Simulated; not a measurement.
Input:

Input:
```yaml
crystal:
  lattice:
    - [-2.8466821867, 2.8466821867, 5.2433232434]
    - [2.8466821867, -2.8466821867, 5.2433232434]
    - [2.8466821867, 2.8466821867, -5.2433232434]
  atoms:
    - { symbol: Cd, position: [0.75, 0.25, 0.5] }
    - { symbol: Cd, position: [0.0, 0.0, 0.0] }
    - { symbol: Si, position: [0.25, 0.75, 0.5] }
    - { symbol: Si, position: [0.5, 0.5, 0.0] }
    - { symbol: P, position: [0.1715592608, 0.125, 0.5465592608] }
    - { symbol: P, position: [0.5784407392, 0.625, 0.4534407392] }
    - { symbol: P, position: [0.375, 0.8284407392, 0.9534407392] }
    - { symbol: P, position: [0.875, 0.4215592608, 0.0465592608] }
kpoints:
  mp_grid: { grid: [5, 5, 5] }
hamiltonian:
  xc: hse06
  pseudopotentials: { kind: paw }
scf:
  occupations: { method: fixed }
checkpoint: { read: static.run }
output: { bader: true, populations: true }
```

Output (shortened):

```
WARN checkpoint.read: basis.xc_grid differs: saved 2, current 1 (points along each axis for each point of the dense box …
WARN checkpoint.read: where the exact-exchange loop starts from the saved orbitals it accepts no state on its first cycle, because this run solves another …
Pseudopotential: Cd, paw, valence charge 20
Pseudopotential: Si, paw, valence charge 4
Pseudopotential: P, paw, valence charge 5
Functional definition: HSE06
davidson cushion auto → on  (no smearing: the cushion is to keep the highest requested band from converging to the state above it …
concurrent solve slots: 6 of 8 are kept, ahead of what memory takes: no pass of the eigensolver takes more rounds on 6
Crystal: 8 atoms, lattice volume = 169.959 Å³
Basis set: ecut = 420 eV, 3297 PW (Γ)
Bands: 42, of which v1, the nominal top of the filled ones, is band 34 counted from 1 (33 counted from 0)
Symmetry: 8 space group operations
Space group: I-42d (ITA 122), of the structure as read, at distance tolerance 5.5e-5 Å
k-points: 18 of 125 (time reversal used)
Exchange kernel: α = 0.2500, screened, ω = 0.2079 Å⁻¹, Wigner–Seitz truncation, v(0) = 1046.9264 eV·Å³, q-mesh 5×5×5, nearest image of the exchange supercell L …
Frozen-core exchange: fock
iter 1 solved again at ethr=7.90e-10 eV; its pass at ethr=1.00e-1 eV (dr2=5.37e-7 eV) is discarded
SCF iter   1: F=—  HF=-20815.532274 eV  |F-HF|=—  |Δ(HF+E_count)|=         —  Δρ=2.41e-5  dr2=1.76e-6  ethr=7.90e-10  ⟨swp⟩=6.0  Hψ=3820  notcnv=0
preconditioner: auto → none
iter 2 solved again at ethr=7.36e-11 eV; its pass at ethr=7.90e-10 eV (dr2=5.00e-8 eV) is discarded
SCF iter   2: F=—  HF=-20815.532274 eV  |F-HF|=—  |Δ(HF+E_count)|=   6.12e-7  Δρ=4.94e-6  dr2=2.79e-6  ethr=7.36e-11  ⟨swp⟩=2.0  Hψ=3894  notcnv=0
SCF iter   3: F=—  HF=-20815.532322 eV  |F-HF|=—  |Δ(HF+E_count)|=   4.85e-5  Δρ=2.03e-5  dr2=1.19e-6  ethr=7.36e-11  ⟨swp⟩=5.4  Hψ=3244  notcnv=0  defer=2
SCF iter   4: F=-20815.532322 eV  HF=-20815.532322 eV  |F-HF|=9.57e-10  |Δ(HF+E_count)|=   4.70e-7  Δρ=9.06e-7  dr2=1.11e-8  ethr=7.36e-11  ⟨swp⟩=4.2  Hψ=2711  notcnv=0
SCF 1 converged in 4 iterations: F = -20815.532322 eV  dr2 = 1.11e-8
hybrid outer 1: dexx = +5.471e-9 eV, tail = 6.82e-8 eV
Crystal: 8 atoms, lattice volume = 169.959 Å³
Exchange kernel: α = 0.2500, screened, ω = 0.2079 Å⁻¹, Wigner–Seitz truncation, v(0) = 1046.9264 eV·Å³, q-mesh 5×5×5, nearest image of the exchange supercell L …
Frozen-core exchange: fock
SCF iter   1: F=—  HF=-20815.532322 eV  |F-HF|=—  |Δ(HF+E_count)|=         —  Δρ=3.50e-6  dr2=3.00e-8  ethr=1.47e-9  ⟨swp⟩=3.4  Hψ=1708  notcnv=0
preconditioner: auto → none
iter 2 solved again at ethr=1.00e-12 eV; its pass at ethr=4.18e-11 eV (dr2=5.23e-10 eV) is discarded
SCF iter   2: F=-20815.532322 eV  HF=-20815.532322 eV  |F-HF|=2.33e-10  |Δ(HF+E_count)|=   1.08e-8  Δρ=7.14e-7  dr2=1.31e-9  ethr=2.11e-12 (applied; sched 1.00e-12)  ⟨swp⟩=2.4  Hψ=3731  notcnv=0
SCF 2 converged in 2 iterations: F = -20815.532322 eV  dr2 = 1.31e-9
hybrid outer 2: dexx = +4.255e-9 eV, tail = 2.72e-9 eV, Δε = 5.35e-5 eV (about 1.15e-5 eV left of the loop's levels)
hybrid SCF converged: 2 outer / 6 inner (+0 warm-up), last move |dexx| = 4.25e-9 eV, tail = 2.72e-9 eV
Stability not checked (fock_operator)
Free energy (F): -20815.532322 eV
Frozen-core exchange: fock
Harris-Foulkes:  -20815.532322 eV  (|F-HF|=2.33e-10)
Internal energy: -20815.532322 eV  (E = F + TS)
E sigma→0 (E₀):  -20815.532322 eV
Fermi energy:    7.087749 eV
--- Per-component energies (eV) ---
  E_band       = -1111.122109
  E_kinetic    = 1374.959134
  E_local      = -8923.484004  (includes V_loc(G=0)·N_el)
  E_nonlocal   = 249.616650
  E_hartree    = 4116.162905
  E_xc         = -573.830258
  E_vxc        = -626.307465  (∫ρ·V_xc dr)
  E_exx        = -220.134233  (= α·E_x^exact, valence–valence)
  E_paw        = -11396.710463  (= ΣΔE_a)
  E_vpaw       = -977.963654  (= ΣTr[D̂ρ^β])
  E_aug_tail   = 0.000052  (compensation charges beyond the density's cutoff)
  E_ewald      = -5440.487254
  E_core_change = -1.624852  (= ΣΔE_core)
  E_smearing   =  0.000000  (= −TS)
  E_closure    =  0.000000  (closes the sum)
  Σ components = -20815.532322   (vs F -20815.532322, Δ=0.00e0)
  [band-id]    e_kinetic+e_local+e_nonlocal+2·e_hartree+e_vxc+2·e_exx+e_vpaw+e_augmentation_tail = -1111.121942   (vs E_band -1111.122109, Δ=1.67e-4)
--- Band table (eV; the first three rows and the last of 18) ---
  k-point 0: bands = ["-100.0387", "-100.0387", "-59.7772", "-59.7768", "-59.7381", "-59.7381", "-59.7378", "-59.7378", "-6.9181", "-4.2077", "-4.1896", "-4.1896", "-2.6142", "-2.3240", "-2.2623", "-2.2623", "-2.1762", "-2.0750", "-2.0336", "-1.9074", …
  k-point 1: bands = ["-100.0387", "-100.0387", "-59.7772", "-59.7769", "-59.7381", "-59.7381", "-59.7379", "-59.7379", "-6.6852", "-4.6457", "-4.2861", "-4.2294", "-2.4129", "-2.3714", "-2.2817", "-2.2638", "-2.1527", "-2.1057", "-2.0817", "-2.0552", …
  k-point 2: bands = ["-100.0387", "-100.0387", "-59.7771", "-59.7770", "-59.7380", "-59.7380", "-59.7380", "-59.7380", "-6.1039", "-5.4030", "-4.3759", "-4.3010", "-2.3709", "-2.2891", "-2.2852", "-2.1702", "-2.1659", "-2.1145", "-2.0860", "-2.0612", …
  k-point 17: bands = ["-100.0387", "-100.0387", "-59.7771", "-59.7770", "-59.7382", "-59.7382", "-59.7378", "-59.7378", "-5.9616", "-5.8158", "-4.3166", "-4.2033", "-2.4396", "-2.4139", "-2.2311", "-2.1966", "-2.1787", "-2.1191", "-2.0965", "-2.0565", …
  guard bands above this table: 4 of the run's 42 bands. The solve was not asked for them (output.publish_guard_bands: true or output.eigenvalues …
--- Löwdin populations: 8 sites ---
  site symbol       q [e]
     0     Cd     18.7376
     1     Cd     18.7376
     2     Si      3.5790
     3     Si      3.5790
     4      P      5.6579
     5      P      5.6579
     6      P      5.6579
     7      P      5.6579
  spilling = 0.010812 (of n_electrons = 68.000000)
--- Bader charges: 8 sites ---
  site symbol  charge [e]  shift [e]
     0     Cd      0.6629     0.0038
     1     Cd      0.6629     0.0038
     2     Si      2.1249     0.0280
     3     Si      2.1248     0.0280
     4      P     -1.3939     0.0159
     5      P     -1.3939     0.0159
     6      P     -1.3939     0.0159
     7      P     -1.3939     0.0159
  shift: an alarm, by how much a part of what the PAW files miss would move the charge. Where it is large, compare
  with a run on PAW files of another source; a small one proves nothing
  estimated error of the sums over rays = 4.4e-4 e
  device         0  13.49 GiB
```

The HSE06 relaxation kept the symmetry of its start. Scalar-relativistic: spin–orbit coupling is off unless named, which matters more the heavier the elements.

Potentials: the later of the program's two PAW sets.

The program is a plane-wave DFT code.
